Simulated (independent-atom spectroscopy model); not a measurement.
# X-ray reflectivity of Ru / C / Si

Calculated: specular X-ray reflectivity by Parratt recursion with Névot-Croce roughness and Henke factors; no beam divergence or background; θ is the grazing angle of incidence, not 2θ. Photon energy 6930.3 eV; layers from the top.

```csv
layer,density (g/cm³),thickness (nm),roughness of its top (nm)
Ru,11.85,14.8,0.8
C,2.03,27.1,0.6
Si,2.33,substrate,0.19
```

(θ (°), log₁₀ R): (0.080, -0.01), (0.110, -0.02), (0.140, -0.02), (0.170, -0.03), (0.200, -0.04), (0.230, -0.04), (0.260, -0.05), (0.290, -0.06), (0.320, -0.07), (0.350, -0.08), (0.380, -0.09), (0.410, -0.10), (0.440, -0.12), (0.470, -0.15), (0.500, -0.20), (0.530, -0.28), (0.560, -0.42), (0.590, -0.71), (0.620, -1.22), (0.650, -1.65), (0.680, -1.39), (0.710, -1.22), (0.740, -1.22), (0.770, -1.36), (0.800, -1.59), (0.830, -1.96), (0.860, -2.60), (0.890, -3.02), (0.920, -2.40), (0.950, -2.14), (0.980, -2.05), (1.010, -2.04), (1.040, -2.10), (1.070, -2.27), (1.100, -2.58), (1.130, -3.08), (1.160, -3.93), (1.190, -3.96), (1.220, -3.22), (1.250, -2.88)

The reflectivity stays below one half from 0.56° on. Away from its ends the grid shows 3 minima deeper than 0.02 in log₁₀ R, and log₁₀ R is -2.9 at 1.25°.
